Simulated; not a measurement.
CaIn$_{2}$:
```xyz
6
Lattice="4.9633 0.0000 0.0000 -2.4817 4.2984 0.0000 0.0000 0.0000 7.8058" Properties=species:S:1:pos:R:3 pbc="T T T"
Ca     0.0000     0.0000     5.8543
Ca     0.0000     0.0000     1.9514
In     0.0000     2.8656     7.4309
In     2.4817     1.4328     0.3749
In     2.4817     1.4328     3.5280
In     0.0000     2.8656     4.2778
```

Relaxed with PBE. Special points in fractions of this cell's reciprocal vectors: Γ (0.000, 0.000, 0.000); M (0.500, 0.000, 0.000); K (0.333, 0.333, 0.000); A (0.000, 0.000, 0.500); L (0.500, 0.000, 0.500); H (0.333, 0.333, 0.500).

**Question.** List the band energies nearest the Fermi level at these points for the unnamed program at the PBE level (PAW).

**Answer.** In eV from the Fermi level; about four levels below and three above (degenerate sets whole), none deeper than 8.9 eV; points with the same levels are listed once.

```json
[
 {"k": "Γ", "below": "-4.64 -1.12 -1.12 -0.15", "above": "0.43 0.73 0.93 0.93"},
 {"k": "M", "below": "-1.71 -1.67 -1.27 -0.34", "above": "1.10 2.08 2.32 2.32"},
 {"k": "K", "below": "-3.61 -1.92 -1.82 -1.82", "above": "1.23 1.81 2.08 2.08"},
 {"k": "A", "below": "-0.49 -0.49 -0.49 -0.49", "above": "0.48 0.48 1.31 1.31 1.31 1.31"},
 {"k": "L", "below": "-1.50 -1.50 -1.21 -1.21", "above": "0.52 0.52 0.94 0.94"},
 {"k": "H", "below": "-2.95 -2.95 -0.79 -0.79", "above": "0.84 0.84 2.13 2.13"}
]
```

Space group P6_3/mmc. The first step of the workflow began from a Materials Project structure, measured or hypothetical; the Crystallography Open Database copy checked does not list it. Whether it is the stable phase at ambient conditions was not checked. The PBE relaxation kept the symmetry of its start; of distortions, only those at the zone centre were tested. Spin–orbit coupling is left out wherever it is not named.

Potentials: the later of the program's two PAW sets.
